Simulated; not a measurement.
A generated cell, not matched to a known phase here, of Y₄SiPb₃: Pm-3m (No. 221), cP8; a = 6.108 Å, b = 6.108 Å, c = 6.108 Å, α = 90.00°, β = 90.00°, γ = 90.00°; Si 1a (0.000, 0.000, 0.000); Pb 3c (0.000, 0.500, 0.500); Y 1b (0.500, 0.500, 0.500); Y 3d (0.000, 0.000, 0.500). These are PBEsol (plane waves to 420 eV, PAW, scalar-relativistic) values and carry that method's errors. Element references, the lowest calculated here: Y (R-3m, not the ambient form), Si (Fd-3m), Pb (Fm-3m).

**Question.** What formation energy of this Pm-3m form of Y4SiPb3 from the elements does PBEsol give?

**Answer.** -0.38 eV/atom.

A lower structure of this composition may exist.

Static energies, no anion corrections, no zero-point energy. Values are rounded to 0.01 eV/atom. Not shown to be the ambient phase of their composition (a lower form may be missing, and a cell relaxed within its start's symmetry can be a saddle point): Y4SiPb3 (Pm-3m). Spin-orbit coupling is missing from these energies, which matters for elements this heavy. The compounds carry no spin polarisation.
